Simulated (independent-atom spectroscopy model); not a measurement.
Calculated for a thin film: kinematic factor at the mean atomic weight, Rutherford cross section in the laboratory frame with L'Ecuyer screening, area = atoms × cross section. Energy loss, isotope splitting and nuclear resonances are left out, resolution is ideal, and atoms about as light as the ion give no peak. Conditions: 1 MeV ⁴He ions, scattering angle 170°.

Question: Which composition gives this spectrum?

| energy (keV) | relative intensity |
| --- | --- |
| 608 | 19.4 |
| 748 | 24.1 |
| 820 | 47.3 |
| 878 | 100.0 |

In this model the signal per atom, relative to the largest, is 0.0971 for the peak at 608, 0.241 for the peak at 748, 0.473 for the peak at 820, 1.00 for the peak at 878.

A. MnSbS₂Br
B. Mn₂Sb₃S₂Br₂
C. Mn₂Sb₃S₄Br
D. Mn₂Sb₂S₄Br

Answer: A. Assignments: 608 S, 748 Mn, 820 Br, 878 Sb. Intensity over signal per atom gives S 19.4/0.0971 ≈ 200, Mn 24.1/0.241 ≈ 100, Br 47.3/0.473 ≈ 100, Sb 100.0/1.00 ≈ 100, in the ratio 2 : 1 : 1 : 1.
